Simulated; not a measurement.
Ta₂BN (R-3m), relaxed with PBE (plane waves, PAW): a = 3.186 Å, b = 3.186 Å, c = 15.716 Å, α = 90.00°, β = 90.00°, γ = 120.00°.

- ΔH_f (eV/atom): -0.78
- B₀ by P(V) fit (GPa): 281

Q: The same phase is relaxed and computed with PBEsol in the same code. What are the cell and these values now?

A: a = b = 3.1603 Å, c = 15.5486 Å, α = β = 90.00°, γ = 120.00°.

* **ΔH_f (eV/atom)**: -0.88
* **B₀ by P(V) fit (GPa)**: 301

Typed or built starts, not in the databases checked: Ta2BN, R-3m (Ta on 6c, N on 3b, B on 3a). All cells were relaxed under the symmetry of their starts (and spin orders); stability against distortions was not tested throughout. Named crystals with no word on spin ran without spin polarisation. Spin–orbit coupling is left out wherever it is not named.

Potentials: the earlier of the program's two PAW sets. The files were generated under PBE; for other functionals the program regenerates the frozen cores, and for LDA and PBEsol the local potential too.

The program is a plane-wave DFT code.

Formation energies count from the lowest solids of the elements computed at the same level, not from gases.
